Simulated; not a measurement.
Mg₂Ga₅ in space group I4/mmm (No. 139; Mg on 8h, Ga on 16n, Ga on 4e), PBE in a plane-wave PAW code, all energies at zero smearing, with the estimated change up to a 700 eV cutoff added, with one set of potentials and settings (totals compare only within such a set). Cell of 14 atoms (4 Mg, 10 Ga): -45527.173 eV.

```
element                reference phase  E (eV/atom)
-------  -----------------------------  -----------
Mg       P6_3/mmc, 2 atoms in the cell   -1923.8027
Ga           Cmce, 4 atoms in the cell   -3783.0259
```

Formation energy per atom, worked out: (-45527.173 − 4×(-1923.8027) − 10×(-3783.0259))/14 = -0.122 eV/atom (-12 kJ per mol of atoms), at 0 K, without zero-point energy or fitted corrections.

The workflow started from a Materials Project entry (that database holds measured and hypothetical structures alike); the Crystallography Open Database copy checked does not list it. Its standing as an ambient phase is unchecked. Symmetry was held in the PBE relaxation; whether a distortion lowers the energy is not shown. The references are the lowest solids computed at this level, not always the standard phases.

Potentials: the earlier of the program's two PAW sets.
